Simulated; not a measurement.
Values for one crystal, relaxed and computed with an electronic-structure code at the r²SCAN+D4 level (PAW); other levels are named.

| Quantity | Value |
|---|---|
| Volume per atom | 23.12 Å³ |
| Band gap | 1.19 eV (indirect) |
| Formation energy from the elements (no fitted shifts) | -50 kJ/mol-atom |
| Smallest direct gap on the standard path | 1.40 eV |
| Electron effective mass | 1.2, 1.2, 5.7 mₑ (principal values) |
| Hole effective mass | 0.97, 1.5, 3.4 mₑ (principal values) |
| Conduction-band minimum | at Γ |

Q: Which of these materials gives this?
A) CoCl2, R-3m (Co on 3a, Cl on 6c)
B) ReSe2, P-1 (Pearson symbol aP12)
C) ReNCl4, I4 (Re on 2a, N on 2a, Cl on 8c)
D) HfBrN, R-3m (Hf on 6c, Br on 6c, N on 6c)

A: C, ReNCl4, I4 (Re on 2a, N on 2a, Cl on 8c)

The workflow started from a Materials Project entry (that database holds measured and hypothetical structures alike); the Crystallography Open Database copy checked does not list it. Whether it is the stable phase at ambient conditions was not checked. The r²SCAN+D4 relaxation kept the symmetry of its start; its stability against distortions is not shown here. No spin polarisation was allowed. The references are the lowest solids computed at this level, not always the standard phases (solids in place of the gases). Spin–orbit coupling is left out wherever it is not named.

Potentials: the later of the program's two PAW sets.
